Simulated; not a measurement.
**Is this Al4Ni stable against decomposition?**

These are results of an electronic-structure code, DFT PBE, scalar-relativistic, plane waves, PAW, not measurements. All cells share a 420 eV cutoff and Γ-centred k meshes spaced about 0.3 Å⁻¹ or finer (0.25 for metals, 2π included). Cells run with spin keep no moment; the others have no spin polarisation.

The zero of energy is the elements' standard structures at the same level; no fitted shifts are applied.

These are static total energies at zero pressure. 

The competitors are the elements and 8 reference phases of this chemical system (from databases or known types: Al2Ni3, Al3Ni, Al3Ni2, Al3Ni5, Al4Ni3, AlNi, AlNi2, AlNi3), relaxed at the same level; other known phases may be missing.

The candidate was reached from: Be4B type (P4/nmm).

```
Al Ni
1.0
     4.07101    0.00000    0.00000
     0.00000    4.07101    0.00000
     0.00000    0.00000    9.51189
Al Ni
8 2
Cartesian
  0.0000 0.0000 0.0000
  2.0355 2.0355 0.0000
  0.0000 2.0355 4.7701
  2.0355 0.0000 4.7418
  0.0000 0.0000 2.7635
  2.0355 2.0355 2.7635
  2.0355 2.0355 6.7484
  0.0000 0.0000 6.7484
  0.0000 2.0355 1.4302
  2.0355 0.0000 8.0817
```

Problem. Into what would it decompose?

Solution. Its formation energy is -0.242 eV/atom. The lowest competing mixture at this composition is this:

```json
{"phase": "Al", "space group": "-", "source": "element", "share of atoms": "0.2000", "ΔE_f (eV/atom)": "0.000"}
{"phase": "Al3Ni", "space group": "Pnma (No. 62)", "source": "Materials Project", "share of atoms": "0.8000", "ΔE_f (eV/atom)": "-0.406"}
```

The mixture lies at -0.325 eV/atom, and the candidate lies 83 meV/atom above it. The candidate matches no cell in the subsets of the Crystallography Open Database and the Materials Project at hand. It is metastable at best. Phonons aren't part of this comparison.
